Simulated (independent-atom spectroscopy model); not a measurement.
Simulated: angle-resolved photoelectron peak ratio of a uniform film on a substrate, with effective attenuation lengths from TPP-2M inelastic mean free paths (nominal band gaps) corrected for elastic scattering by the single-scattering albedo, Dirac-Hartree-Slater cross sections, magic-angle geometry in the dipole approximation. Angles are from the surface normal. Film ZrN (6.3 g/cm³) on GaAs (5.32 g/cm³), photon energy 1253.6 eV, peaks Zr 3p3/2 (film) and As 3p3/2 (substrate).

Attenuation lengths: 1.44 nm for the film peak in the film, 1.68 nm for the substrate peak in the film and 1.98 nm in the substrate.

Problem. The model is R = R∞·[1 − exp(−d/(L_f cos θ))]/exp(−d/(L_s cos θ)), with L_f and L_s the lengths of the film and substrate peaks in the film, and R∞ = 2.172 the ratio of the two bulk signals. How thick is the film?

```csv
emission angle (°),film/substrate ratio
0,3.77
10,3.86
20,4.15
30,4.71
40,5.76
45,6.61
50,7.85
55,9.76
```

Solution. d = 1.6 nm. At normal emission 1 − exp(−d/L_f) = 0.671 and exp(−d/L_s) = 0.386, which gives R ≈ 3.77.
